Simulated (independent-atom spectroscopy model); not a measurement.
# Ion backscattering of LiMn₂OF₃

Material: LiMn₂OF₃, density 3.52 g/cm³ (from a DFT-relaxed cell). Calculated for a thin film: kinematic factor at the mean atomic weight, Rutherford cross section in the laboratory frame with L'Ecuyer screening, area = atoms × cross section. Energy loss, isotope splitting and nuclear resonances are left out, resolution is ideal, and atoms about as light as the ion give no peak.

Conditions: 1 MeV ⁴He ions, scattering angle 165°.

```csv
energy (keV),assignment,relative intensity,kinematic factor,cross section (b/sr)
75,Li,0.33,0.0750,0.0220
366,O,4.6,0.3659,0.302
431,F,18.1,0.4312,0.397
751,Mn,100.0,0.7505,3.29
```
